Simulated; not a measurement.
Ru:
```
CELL_PARAMETERS angstrom
      3.52709     0.00000     0.00000
     -1.76355     3.05455     0.00000
      0.00000     0.00000    28.00000
ATOMIC_POSITIONS crystal
  Ru 0.33333 0.66667 0.48097
  Ru 0.66667 0.33333 0.51903
```
The run is spin-polarised; the spins of the two atoms are parallel, with small moments of about 0.25 μB each.
Free-standing layer in the xy plane with vacuum along z and no interaction between images.

Relaxed with PBE.

Problem. All from DFT-PBE with PAW potentials, unless another level is named. Give the electronic character.

Solution. metallic.

Problem. Give the work function.

Solution. 4.22 eV.

Space group P-3m1 (buckled honeycomb). The layer was typed in or built on a layer type; whether it exists free-standing was not checked. The PBE relaxation kept the symmetry of its start; its stability against distortions is not shown here. Magnetic state: ferromagnetic, not a proven ground state.

Potentials: the later of the program's two PAW sets.
